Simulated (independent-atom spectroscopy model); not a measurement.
# X-ray reflectivity of V / Si₃N₄ / TiO₂ / MgO

Simulated: specular X-ray reflectivity by Parratt recursion with Névot-Croce roughness and Henke factors; no beam divergence or background; θ is the grazing angle of incidence, not 2θ. Photon energy 17479.3 eV; layers from the top.

| layer | density (g/cm³) | thickness (nm) | roughness of its top (nm) |
| --- | --- | --- | --- |
| V | 5.49 | 2.22 | 0.61 |
| Si₃N₄ | 3 | 6.76 | 0.38 |
| TiO₂ | 4.08 | 19 | 0.28 |
| MgO | 3.58 | substrate | 0.38 |

(θ (°), log₁₀ R): (0.070, -0.01), (0.090, -0.01), (0.110, -0.02), (0.130, -0.21), (0.150, -1.99), (0.170, -1.50), (0.190, -1.66), (0.210, -1.55), (0.230, -1.67), (0.250, -1.88), (0.270, -1.97), (0.290, -2.13), (0.310, -2.41), (0.330, -2.56), (0.350, -2.62), (0.370, -2.77), (0.390, -2.82), (0.410, -2.76), (0.430, -2.81), (0.450, -2.93), (0.470, -2.98), (0.490, -3.04), (0.510, -3.23), (0.530, -3.45), (0.550, -3.57), (0.570, -3.71), (0.590, -3.97), (0.610, -4.05), (0.630, -3.98), (0.650, -4.05), (0.670, -4.17), (0.690, -4.16), (0.710, -4.19), (0.730, -4.40), (0.750, -4.68), (0.770, -4.84), (0.790, -5.06), (0.810, -5.65), (0.830, -7.31), (0.850, -6.38)

The reflectivity stays below one half from 0.15° on. Away from its ends the grid shows 5 minima deeper than 0.02 in log₁₀ R, and log₁₀ R is -6.4 at 0.85°. Above the critical angle this step would barely resolve the fastest fringes.
